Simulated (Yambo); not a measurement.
Yambo run on a free-standing MoSe$_{2}$/WSe2 heterobilayer (symmetry P3m1, slab cell 29.2 Å high). The wavefunctions come from this Quantum ESPRESSO step (PBE, PseudoDojo stringent norm-conserving files, scalar-relativistic):

```
&CONTROL
  calculation = 'nscf'
  pseudo_dir = './pseudo'
  outdir = './out'
/
&SYSTEM
  ibrav = 0
  nat = 6
  ntyp = 3
  ecutwfc = 104.0
  ecutrho = 416.0
  occupations = 'fixed'
  force_symmorphic = .true.
  nbnd = 227
  assume_isolated = '2D'
/
&ELECTRONS
  conv_thr = 6.000000000000001e-09
  diago_full_acc = .true.
  diago_thr_init = 1e-08
/
ATOMIC_SPECIES
Se 78.9710 Se.upf
Mo 95.9500 Mo.upf
W 183.8400 W.upf
CELL_PARAMETERS angstrom
  3.282723271937   0.000000000000   0.000000000000
 -1.641361635968   2.842921747091   0.000000000000
  0.000000000000   0.000000000000  29.200000000000
ATOMIC_POSITIONS crystal
Se   0.333333333000   0.666666667000  -0.166752568200
Se   0.333333333000   0.666666667000  -0.052070419500
Se   0.666666666333   0.333333333667   0.051311745900
Se   0.666666666333   0.333333333667   0.166752568200
Mo   0.666666666333   0.333333333667  -0.109399510800
W   0.333333333000   0.666666667000   0.109026579000
K_POINTS automatic
6 6 1 0 0 0
```

Yambo input:

```
rim_cut
gw0
dyson
el_el_corr
HF_and_locXC
ppa
em1d
rim_w
RandQpts= 1000000
RandGvec= 2 Ry
CUTGeo= "slab z"
EXXRLvcs= 104 Ry
VXCRLvcs= 416 Ry
Chimod= "HARTREE"
% BndsRnXp
 39 | 226 |
%
NGsBlkXp= 6 Ry
% LongDrXp
 1.0 | 1.0 | 0.0 |
%
RandGvecW= 1000 mRy
PPAPntXp= 27.2114 eV
% GbndRnge
 1 | 226 |
%
GTermKind= "BG"
DysSolver= "n"
ExtendOut
% QPkrange
 1 | 1 | 62 | 63 |
 4 | 4 | 62 | 63 |
 5 | 5 | 62 | 63 |
 7 | 7 | 62 | 63 |
%
```

k points by index: 1 = Γ, 4 = M, 5 = (0.167, 0.167), 7 = K.

The o-*.qp file then holds:

```
#    K-point    Band    Eo [eV]    E [eV]    E-Eo [eV]    Vxc [eV]    Vnlxc [eV]    Sc|Eo [eV]    Sc|E [eV]    dSc/dw|Eo [eV]    Re(Z)    Im(Z)
#
    1    62    0.000000    0.171714    0.171714    -16.11715    -16.66131    0.774689    0.715876    -9.329465    0.744670    -0.003203
    1    63    2.607866    3.240542    0.632676    -16.42588    -12.12747    -3.447401    -3.665731    -9.384214    0.743548    -0.004038
    4    62    -0.865593    -0.894970    -0.029377    -15.19045    -16.96924    1.739584    1.749413    -9.028341    0.750858    -0.003206
    4    63    1.674862    2.401387    0.726526    -18.44735    -13.67299    -3.776409    -4.047841    -10.16146    0.728090    -0.003384
    5    62    -0.913330    -0.757095    0.156234    -15.59140    -16.58427    1.203031    1.149108    -9.404148    0.743151    -0.003239
    5    63    1.167308    1.692235    0.524927    -15.29950    -11.39926    -3.196665    -3.375319    -9.255771    0.746174    -0.003317
    7    62    -0.103745    0.077691    0.181436    -15.42678    -15.65634    0.473020    0.410992    -9.310836    0.745050    -0.003185
    7    63    1.265180    1.912529    0.647349    -17.61728    -13.42661    -3.306524    -3.543320    -9.949130    0.732251    -0.003309
```
(The two width columns are left out.) Convergence of these settings isn't established.

Spin-orbit coupling is not included.

Geometry relaxed with PBE+D3(BJ).
